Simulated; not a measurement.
Clean, relaxed (100) surface of Pt, space group Fm-3m (No. 225) (top face towards +c; atoms held fixed, by place in the list: 1, 2):

```
CELL_PARAMETERS angstrom
2.77049 0.00000 0.00000
0.00000 2.77049 0.00000
0.00000 0.00000 22.87709
ATOMIC_POSITIONS crystal
Pt 0.50000 0.50000 0.37155
Pt 0.00000 0.00000 0.45718
Pt 0.50000 0.50000 0.54176
Pt 0.00000 0.00000 0.62474
```

Level of theory: DFT PBEsol, scalar-relativistic, plane waves, PAW. Plane waves to 420 eV, a k mesh through Γ of 10×10×1 on the computed 4-atom cell and Gaussian smearing (0.10 eV); no spin polarisation. The cell repeats along c with a dipole correction in the vacuum.

C (atom) is adsorbed on the top face, one adsorbate per 7.7 Å², and relaxed from 3 starting sites (fractions of a and b). E_ads counts from the clean slab and the free adsorbate (spin-polarised where it has unpaired electrons); negative means bound. Heights count from the highest slab atom after relaxation. Δφ is the top face's. Δp counts per cell along +c. Bonded neighbours lie within 1.25 times the sum of covalent radii (1.35 for H) and, on that scale, within 12 % of the closest. With the adsorbate the cell is lengthened along c to keep the vacuum.

```
                           start ends at E_ads (eV) height (Å) shortest contact  Δφ (eV)  Δp (e·Å)
        top (Pt) at (0.00, 0.00) (0.00, 0.00), 1 bonded neighbour (Pt)       -5.15        1.74       C–Pt 1.74 Å    +0.59    -0.023
  bridge (Pt-Pt) at (0.00, 0.50) (0.00, 0.50), 2 bonded neighbours (Pt)       -5.79        1.27       C–Pt 1.88 Å    +0.45    -0.018
hollow (over Pt) at (0.50, 0.50) (0.50, 0.50), 4 bonded neighbours (Pt)       -5.78        0.61       C–Pt 2.05 Å    -0.37    +0.019
```

Among the sites tried, the lowest end comes from the bridge (Pt-Pt) at (0.00, 0.50) start; the hollow (over Pt) at (0.50, 0.50) start ended within 0.02 eV of it, though not always at the same place; other sites may lie lower.

Each end is the local minimum or symmetric point that its start leads to. The slab is only 5.9 Å thick, so the energies aren't converged with thickness.

The adsorbed runs have no spin polarisation, so weakly bound open-shell ends lie too high.

Wall time of the runs, where recorded: PBEsol cell relaxation, 7.7 s on one thread; PBEsol relaxation (4 runs, 4 to 5 atoms), 54 s to 3.6 min each on 1 to 2 threads; PBEsol single point, 86 s on 4 threads. They ran on various Arm Neoverse and Intel Xeon processors (where recorded). Launch command of the longest: `dft run input.yaml --threads 1 --pin off --max-ram 2560MiB --backend cpu --events-out ev --progress --plain --runs-dir out`. This isn't a like-for-like benchmark. Some hosts were shared, so the times are rough. The program was a development build.
